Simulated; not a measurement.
The relaxed structure here is a generated cell of PbSe: the first start was made by placing the elements on the sites of a structure type, and the end was not matched to a known phase here, so it may be hypothetical. Known forms of PbSe include space group No. 225.

A relaxed structure of PbSe. Space group P4₂/mmc (No. 131). All values below come from r2SCAN (plane waves to 500 eV, PAW, scalar-relativistic).

```cif
data_Pb2Se2
_chemical_formula_sum 'Pb2 Se2'
_space_group_name_H-M_alt 'P42/mmc'
_space_group_IT_number 131
_space_group_name_Hall '-P 4c 2'
_cell_length_a 4.19396
_cell_length_b 4.19396
_cell_length_c 8.24573
_cell_angle_alpha 90.000
_cell_angle_beta 90.000
_cell_angle_gamma 90.000
loop_
_atom_site_label
_atom_site_type_symbol
_atom_site_symmetry_multiplicity
_atom_site_Wyckoff_symbol
_atom_site_fract_x
_atom_site_fract_y
_atom_site_fract_z
_atom_site_occupancy
Pb1 Pb 2 c 0.00000 0.50000 0.00000 1
Se1 Se 2 e 0.00000 0.00000 0.25000 1
```

For PbSe, the volume per atom is 36.26 Å³. The density is 6.55 g/cm³, the band gap is zero (metallic) and the density of states at the Fermi level comes out as about 0.72 states/eV/atom (0.05 eV Fermi–Dirac broadening, 11×11×6 k-mesh). The shortest distances comes out as Pb–Se 2.94 Å and the k-mesh comes out as 11×11×6.

Band energies at high-symmetry points (eV from the Fermi level; labels of this space group; no spin-orbit coupling), from −5 eV up to 4.1 eV:

```
point                                                   energies
-----  ---------------------------------------------------------
Γ              -2.45 -2.00 -2.00 -0.78 -0.78 0.15 2.10 2.63 2.63
X             -3.40 -2.26 -2.23 -1.65 -1.61 -0.62 1.43 3.22 3.83
M            -4.13 -3.08 -3.08 -0.82 -0.82 -0.81 -0.63 0.36 2.27
Z        -1.77 -1.77 -1.20 -1.20 -1.09 -1.09 3.01 3.01 3.60 3.60
R            -3.85 -3.56 -1.56 -0.81 -0.71 -0.15 -0.08 2.75 3.23
A      -3.18 -3.18 -2.88 -2.88 -0.49 -0.49 -0.21 -0.21 3.96 3.96
```

No spin polarisation in the result.

The run could not lose the symmetry of its start: the end is stationary, and may be a saddle point rather than a minimum.

All atoms sit on sites fixed by symmetry, so only the cell could relax.
